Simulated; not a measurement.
How far is this LiGeH3 from the hull?

Level of theory: DFT PBE, scalar-relativistic, plane waves, PAW. Settings: cutoff 420 eV, Γ-centred meshes spaced at most about 0.3 Å⁻¹, and about 0.25 Å⁻¹ or finer for metals (2π included), Gaussian smearing. No spin polarisation.

Formation energies are uncorrected and refer to the elements' standard structures at the same level (H₂ as a molecule).

These are static total energies at zero pressure. With hydrogen, zero-point motion can shift formation energies by some tens of meV/atom.

The competitors are the elements and 6 reference phases of this chemical system (from databases or known types: GeH4, Li15Ge4, Li3Ge, Li9Ge4, LiGe, LiH), relaxed at the same level; other known phases may be missing.

The candidate was reached from: perovskite family, AX3 layers stacked AB.

```
Li Ge H
1.0
     4.26046    0.00000    0.00000
    -2.13023    3.68967    0.00000
     0.00000    0.00000    6.14298
Li Ge H
2 2 6
Direct
  0.33333 0.66667 0.75000
  0.66667 0.33333 0.25000
  0.00000 0.00000 0.00000
  0.00000 0.00000 0.50000
  0.83949 0.67898 0.75000
  0.32102 0.16051 0.75000
  0.83949 0.16051 0.75000
  0.16051 0.32102 0.25000
  0.67898 0.83949 0.25000
  0.16051 0.83949 0.25000
```

Problem. Where does it stand against these competitors?

Solution. Not stable. Its formation energy is 0.263 eV/atom. The lowest competing mixture at this composition is this:

| phase | space group | source | share of atoms | ΔE_f (eV/atom) |
| --- | --- | --- | --- | --- |
| Ge | - | element | 0.2000 | -0.0031 |
| H₂ gas | - | element | 0.4000 | 0.000 |
| LiH | Fm-3m (No. 225) | textbook type | 0.4000 | -0.417 |

The lowest database cell of Ge (-0.0031) lies slightly below the reference, hence the non-zero entry.

The mixture lies at -0.167 eV/atom, and the candidate lies 0.43 eV/atom above it. The candidate matches no cell in the subsets of the Crystallography Open Database and the Materials Project at hand. Such a cell could exist only far from equilibrium.
